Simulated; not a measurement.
AlAs:
```yaml
crystal:
  lattice:
    - [0.00000, 2.83894, 2.83894]
    - [2.83894, 0.00000, 2.83894]
    - [2.83894, 2.83894, 0.00000]
  atoms:
    - { symbol: As, position: [0.75000, 0.75000, 0.75000] }
    - { symbol: Al, position: [0.00000, 0.00000, 0.00000] }
```

r²SCAN in a plane-wave PAW code gives a gap of 1.81 eV without spin–orbit coupling, maximum at Γ, minimum at X.

### Question
What happens when spin–orbit coupling is switched on?

### Answer
The gap falls by 0.09 eV, to 1.72 eV; maximum at Γ, minimum at X.

### Question
How large is the spin–orbit splitting of the valence top at Γ?

### Answer
The fourfold level lies 0.29 eV above the split-off pair.

### Question
Give the electron effective mass with spin–orbit coupling.

### Answer
0.24, 0.24, 0.82 mₑ (principal values).

### Question
Give the hole effective mass with spin–orbit coupling, band 1 of 2 at the edge.

### Answer
0.46 along [100], 0.89 along [110], 1.2 along [111] (mₑ).

### Question
Give the hole effective mass with spin–orbit coupling, band 2 of 2 at the edge.

### Answer
0.17 along [100], 0.15 along [110], 0.14 along [111] (mₑ).

Space group F-43m (zinc blende). The cell was relaxed with r²SCAN under the symmetry of its start; phonons on a q-mesh show no instability.

Potentials: the later of the program's two PAW sets.
